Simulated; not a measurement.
Mg2Al3MoS8: Coordination and ³³S quadrupole coupling

Cell: a Materials Project structure (computed, not necessarily an observed phase), taken as it stands.

Space group R-3m:H (No. 166); a = 7.2413, c = 18.0805 Å, γ = 120.00°.

```
site  Wyckoff  site symmetry       x       y       z
  Mg       6c             3m  0.0000  0.0000  0.1262
  Al       9e           .2/m  0.6667  0.8333  0.3333
  Mo       3b            -3m  0.0000  0.0000  0.5000
  S7      18h             .m  0.3038  0.1519  0.4101
  S9       6c             3m  0.0000  0.0000  0.7380
```

One atom of each set is listed; the run and its k-mesh use a cell of 14 atoms with edges of 7.33, 7.33, 7.33 Å.

Level of theory: DFT, PBE, plane waves and PAW, scalar-relativistic, collinear spin, 420 eV cutoff, Γ-centred 5×5×5 k-points, Fermi–Dirac smearing 0.02 eV. Start moments as typed (μB): 2 on each Mo, none on the rest.

Q(³³S) = -69.40 mb.

Task: Order the S environments from the weakest to the strongest quadrupole coupling.
A. S7: 2 Al at 2.44 Å, 1 Mg at 2.44 Å, 1 Mo at 2.50 Å
B. S9: 1 Mg at 2.46 Å, 3 Al at 2.46 Å

Result: B (0.950 MHz, η = 0.00), A (1.62 MHz, η = 0.59).

An axis of threefold or higher order runs through S9, so V_zz lies along it and η is zero. At S7 V_zz points along its one bond to Mg (within 12°).

Without spin–orbit coupling (the program notes it for Mo) the gradients can shift by some per cent, and by up to a factor of two, as the program warns. With a gap of 0.8 eV on this mesh, small gradients can still move by 0.1 × 10²¹ V/m² or more as the k-mesh gets denser. All moments are parallel here, as the start or the cell imposes; many such compounds order antiparallel, where fields and spin densities carried over to other atoms largely cancel. The magnetic order is the one that the run reached from its start moments, not necessarily the measured one.

Time and hardware: the run behind this (14 atoms in its input) took 70 s (wall time) on one thread of Arm Neoverse V1, with a peak memory of 0.89 GiB. Command: `dft run input.yaml --threads 1 --pin off --max-ram 3072MiB --backend cpu --events-out ev --progress --plain --runs-dir out`. The host was shared, and the program was a development build.
